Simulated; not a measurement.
According to PBEsol in a plane-wave PAW code, PtRhN2 in the trigonal phase (R-3m; Rh on 3b, Pt on 3a, N on 6c) relaxes to a = 2.891 Å, c = 18.558 Å. Rh has 6 nearest neighbours from 2.03 Å (octahedral); Pt has 2 nearest neighbours from 1.93 Å (linear). Its formation energy from the elements is 0.45 eV/atom, with no fitted shifts.

Electronic character: metallic (no gap). The magnetic state found is non-magnetic (starting moments vanished).

The highest mode at Γ lies at 22.33 THz.

The start of the workflow was typed in or built on a structure type; neither database checked (COD, Materials Project) lists it. Its standing as an ambient phase is unchecked. The cell was relaxed with PBEsol under the symmetry of its start; whether a distortion lowers the energy is not shown. The workflow began spin-polarised and lost its moments. Its formation energy is positive at this level, so the cell may be metastable or incomplete. As this level gives no gap, phonon frequencies hold no LO–TO term and depend on the k-mesh and smearing (Fermi–Dirac, 0.1 eV here). The references are the lowest solids computed at this level, not always the standard phases (solids in place of the gases). Scalar-relativistic: spin–orbit coupling is off unless named, which matters more the heavier the elements.

Potentials: the later of the program's two PAW sets.
